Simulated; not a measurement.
SiB2W2 in space group P-6m2 (No. 187; W on 2h, Si on 1a, B on 1b, B on 1f) at seven volumes, DFT-r²SCAN with PAW potentials, shape and atoms relaxed at each. One row is withheld.

| V (Å³/atom) | P (GPa) |
|---|---|
| 10.153 | 32.92 |
| 10.488 | 20.19 |
| 10.822 | ? |
| 11.157 | 0.01 |
| 11.492 | -7.97 |
| 11.827 | -14.77 |
| 12.161 | -20.56 |

Question: Fit the shown pressures and predict the withheld one.

Answer: Third-order Birch–Murnaghan: P = (3/2)B₀(x^(7/2) − x^(5/2))[1 + (3/4)(B′ − 4)(x − 1)] with x = (V₀/V)^(2/3). Least squares on the six rows gives V₀ = 11.157 Å³/atom, B₀ = 286.2 GPa, B′ = 4.21. At V = 10.822, x = 1.0205 and P = 9.30 GPa. The run itself gave 9.31 GPa.

The start of the workflow was typed in or built on a structure type; neither database checked (COD, Materials Project) lists it. Whether it is the stable phase at ambient conditions was not checked. Symmetry was held in the r²SCAN relaxation; its stability against distortions is not shown here. The run is not spin-polarised. Spin–orbit coupling is left out wherever it is not named.

Potentials: the earlier of the program's two PAW sets. The files were generated under PBE; for other functionals the program regenerates the frozen cores, and for LDA and PBEsol the local potential too.
